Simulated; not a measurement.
Nb (bcc (W type)), relaxed and computed with several functionals (plane waves, PAW).

```
functional  a (Å)  B₀ by P(V) fit (GPa)  K_Hill (GPa)  G_Hill (GPa)  Θ_D (K)
----------  -----  --------------------  ------------  ------------  -------
LDA         3.248                   187           191          24.0      215
PBE+D3(BJ)  3.267                   179           181          30.3      241
PBE         3.309                   168           171          27.5      231
r²SCAN      3.302                   172           175          23.8      215
r²SCAN+D4   3.297                   174           177          24.2      217
PBEsol      3.270                   181           183          28.2      233
```

All cells were relaxed under the symmetry of their starts (and spin orders); stability against distortions was not tested throughout. Rows with no word on spin ran without spin polarisation. Spin–orbit coupling is left out wherever it is not named.

Potentials: the later of the program's two PAW sets.

The program is a plane-wave DFT code.
